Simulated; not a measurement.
Cr$_{2}$C in space group P-3m1 (No. 164; Cr on 2d, C on 1b) at seven volumes, LDA (plane waves, PAW), shape and atoms relaxed at each. One row is withheld.

```csv
V (Å³/atom),P (GPa)
8.455,33.97
8.733,?
9.012,9.48
9.291,-0.01
9.569,-7.95
9.848,-14.57
10.127,-20.03
```

Fit the shown pressures and predict the withheld one.

P = (3/2)B₀(x^(7/2) − x^(5/2))[1 + (3/4)(B′ − 4)(x − 1)] with x = (V₀/V)^(2/3). Least squares on the six rows gives V₀ = 9.291 Å³/atom, B₀ = 287 GPa, B′ = 4.84. At V = 8.733, x = 1.0422 and P = 20.66 GPa. The run itself gave 20.71 GPa.

The workflow started from a Materials Project entry (that database holds measured and hypothetical structures alike); the Crystallography Open Database copy checked does not list it. Its standing as an ambient phase is unchecked. The LDA relaxation kept the symmetry of its start; of distortions, only those at the zone centre were tested. No spin polarisation was allowed.

Potentials: the later of the program's two PAW sets.
